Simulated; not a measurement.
InP in space group P6_222 (No. 180; In on 3c, P on 3d) at seven volumes, r²SCAN (plane waves, PAW), shape and atoms relaxed at each. At the smallest volume the atoms moved well off these sites, which lowers the symmetry to P3_221 (No. 154); at the other volumes they stay on or very near them. One row is withheld.

```csv
V (Å³/atom),P (GPa)
21.034,7.87
21.728,5.29
22.421,2.42
23.115,0.00
23.808,?
24.501,-3.77
25.195,-5.15
```

Q: Fit the shown pressures and predict the withheld one.

A: P = (3/2)B₀(x^(7/2) − x^(5/2))[1 + (3/4)(B′ − 4)(x − 1)] with x = (V₀/V)^(2/3). Least squares on the six rows gives V₀ = 23.156 Å³/atom, B₀ = 71.4 GPa, B′ = 3.23. At V = 23.808, x = 0.9817 and P = -1.90 GPa. The run itself gave -2.05 GPa. The distorted cell at the smallest volume has a lower pressure than the trend of the other rows suggests. It skews the fit, so B₀ and B′ are not those of the P6_222 structure alone.

The start of the workflow was typed in or built on a structure type; neither database checked (COD, Materials Project) lists it. It is not the phase usual at ambient conditions (space group No. 216). The cells were relaxed with r²SCAN within P3_221, a subgroup of P6_222; whether a distortion to still lower symmetry lowers the energy is not shown.

Potentials: the later of the program's two PAW sets.
